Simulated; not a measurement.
A starting guess for SnO:

```
CELL_PARAMETERS angstrom
      2.87404     2.10031     0.00000
     -2.87404     2.10031     0.00000
     -1.04317     0.00000     6.20712
ATOMIC_POSITIONS crystal
  Sn 0.50000 0.00000 0.00000
  Sn 0.00000 0.50000 0.50000
  O  0.41840 0.41840 0.25000
  O  0.58160 0.58160 0.75000
```

What pressure and largest force component does PBE in a plane-wave PAW code find here?

-3.4 GPa and 0.21 eV/Å.

Cell and atoms are relaxed under the start's symmetry. What changes?

The volume shrinks by 9.9 % and the energy changes by -204 meV/atom; space group P4_2/mmc (from C2/c). Structure at the end of this first relaxation, on a coarse k-mesh:
```
CELL_PARAMETERS angstrom
      2.30138     2.30719     0.17018
     -2.30138     2.30719    -0.17018
     -0.46779     0.00000     6.32612
ATOMIC_POSITIONS crystal
  Sn 0.50000 0.00000 0.00000
  Sn 0.00000 0.50000 0.50000
  O  0.50000 0.50000 0.25000
  O  0.50000 0.50000 0.75000
```

The cell is a constructed one: a structure type filled with these elements; neither database checked (COD, Materials Project) lists it. It is not the phase usual at ambient conditions (space group No. 129). Symmetry was held in the PBE relaxation; its stability against distortions is not shown here. Scalar-relativistic: spin–orbit coupling is off unless named, which matters more the heavier the elements.

Potentials: the later of the program's two PAW sets.
